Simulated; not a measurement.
A starting guess for MoRu:

```
CELL_PARAMETERS angstrom
      2.71357     0.00000     0.00000
      0.00000     2.71357     0.00000
      0.00000     0.00000     3.76081
ATOMIC_POSITIONS crystal
  Ru 0.00000 0.00000 0.00000
  Mo 0.50000 0.50000 0.50000
```

What pressure does PBE in a plane-wave PAW code find here?

21.4 GPa.

Cell and atoms are relaxed under the start's symmetry. What changes?

The volume grows by 6.9 % and the energy changes by -60 meV/atom; space group P4/mmm. Structure at the end of this first relaxation, on a coarse k-mesh:
```
CELL_PARAMETERS angstrom
      2.77449     0.00000     0.00000
      0.00000     2.77449     0.00000
      0.00000     0.00000     3.84430
ATOMIC_POSITIONS crystal
  Ru 0.00000 0.00000 0.00000
  Mo 0.50000 0.50000 0.50000
```

The start of the workflow was typed in or built on a structure type; neither database checked (COD, Materials Project) lists it. Its standing as an ambient phase is unchecked. The PBE relaxation kept the symmetry of its start; whether a distortion lowers the energy is not shown. No spin polarisation was allowed.

Potentials: the later of the program's two PAW sets.
